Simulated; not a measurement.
Crystals of one space group, with the same sites and like axis ratios (P6_3/mmc), relaxed and computed with PBE (plane waves, PAW).

```tsv
crystal	a (Å)	V (Å³/atom)	ΔH_f (eV/atom)	gap (eV)
MoS2	3.185	21.68	-0.89	1.45
MoSe2	3.321	24.11	-0.68	1.42
WS2	3.188	21.80	-0.83	1.63
Te2Mo	3.556	28.01	-0.27	0.97
```

Relaxed far from the usual cell of the phase: MoS2, P6_3/mmc (Mo on 2c, S on 4f); MoSe2, P6_3/mmc (Mo on 2c, Se on 4f); WS2, P6_3/mmc (W on 2c, S on 4f). Weakly bound layers, chains or molecules computed without a dispersion correction, so cells and soft constants are ill determined: MoS2, P6_3/mmc (Mo on 2c, S on 4f); MoSe2, P6_3/mmc (Mo on 2c, Se on 4f); WS2, P6_3/mmc (W on 2c, S on 4f); Te2Mo, P6_3/mmc (Mo on 2c, Te on 4f). All cells were relaxed under the symmetry of their starts (and spin orders); stability against distortions was not tested throughout. Rows with no word on spin ran without spin polarisation. Scalar-relativistic: spin–orbit coupling is off unless named, which matters more the heavier the elements.

Potentials: the later of the program's two PAW sets.

Formation energies count from the lowest solids of the elements computed at the same level, not from gases.
